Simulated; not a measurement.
Hf₂CF₂:
```yaml
crystal:
  lattice:
    - [3.19028, 0.00000, 0.00000]
    - [-1.59514, 2.76286, 0.00000]
    - [0.00000, 0.00000, 37.00000]
  atoms:
    - { symbol: F, position: [0.00000, 0.00000, 0.42706] }
    - { symbol: Hf, position: [0.66667, 0.33333, 0.46533] }
    - { symbol: C, position: [0.00000, 0.00000, 0.50000] }
    - { symbol: Hf, position: [0.33333, 0.66667, 0.53467] }
    - { symbol: F, position: [0.00000, 0.00000, 0.57294] }
```
The layer is periodic in x and y and isolated along z.

Relaxed with PBE. Special points in fractions of this cell's reciprocal vectors: Γ (0.000, 0.000, 0.000); M (0.500, 0.000, 0.000); K (0.333, 0.333, 0.000).

Q: List the band energies nearest the Fermi level at these points for the unnamed program at the PBE with spin–orbit coupling level (PAW).

A: In eV from the Fermi level; about four levels below and three above (degenerate sets whole), none deeper than 8.9 eV; points with the same levels are listed once.

```json
[
 {"k": "Γ", "below": "-3.24 -3.24 -0.14 -0.14", "above": "0.83 0.83 1.22 1.22"},
 {"k": "M", "below": "-3.16 -3.16 -2.19 -2.19", "above": "1.64 1.64 2.79 2.79"},
 {"k": "K", "below": "-0.13 -0.13 -0.06 -0.06", "above": "2.63 2.63 3.03 3.03"}
]
```

Space group P-3m1 (M2XT2 MXene (hcp sites)-type). The layer was typed in or built on a layer type; whether it exists free-standing was not checked. Symmetry was held in the PBE relaxation; its stability against distortions is not shown here. No spin polarisation was allowed.

Potentials: the later of the program's two PAW sets.
